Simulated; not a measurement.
# W₂CH₂O₂ as a free-standing sheet: computed properties

W2CH2O2:
```
CELL_PARAMETERS angstrom
      2.91580     0.00000     0.00000
     -1.45790     2.52516     0.00000
      0.00000     0.00000    42.00000
ATOMIC_POSITIONS crystal
  H  0.33333 0.66667 0.40924
  O  0.33333 0.66667 0.43273
  W  0.66667 0.33333 0.46803
  C  0.00000 0.00000 0.50000
  W  0.33333 0.66667 0.53197
  O  0.66667 0.33333 0.56727
  H  0.66667 0.33333 0.59076
```
Free-standing layer in the xy plane with vacuum along z and no interaction between images.

Method: the unnamed program at the PBE level (PAW). Lattice and atoms are relaxed at this level; other levels are named.

**Structure**

| Property | Value |
|---|---|
| In-plane lattice | a = 2.916 Å |
| Distance between the outermost nuclei | 7.62 Å |

**Electronic structure**

| Item | Value |
|---|---|
| Electronic character | metallic |
| Work function | 2.48 eV |
| Gap with spin–orbit coupling | none |

**Phonons**

| Quantity | Result |
|---|---|
| Highest zone-centre frequency | 3320 cm^-1 |
| Dynamical stability at Γ | no clearly imaginary mode |

Space group P-3m1 (M2XT2 MXene (fcc sites)-type). The layer was typed in or built on a layer type; whether it exists free-standing was not checked. Symmetry was held in the PBE relaxation. The run is not spin-polarised. No Hubbard U is applied. As this level gives no gap, phonon frequencies hold no LO–TO term and depend on the k-mesh and smearing (Fermi–Dirac, 0.1 eV here). Scalar-relativistic: spin–orbit coupling is off unless named, which matters more the heavier the elements.

Potentials: the later of the program's two PAW sets.
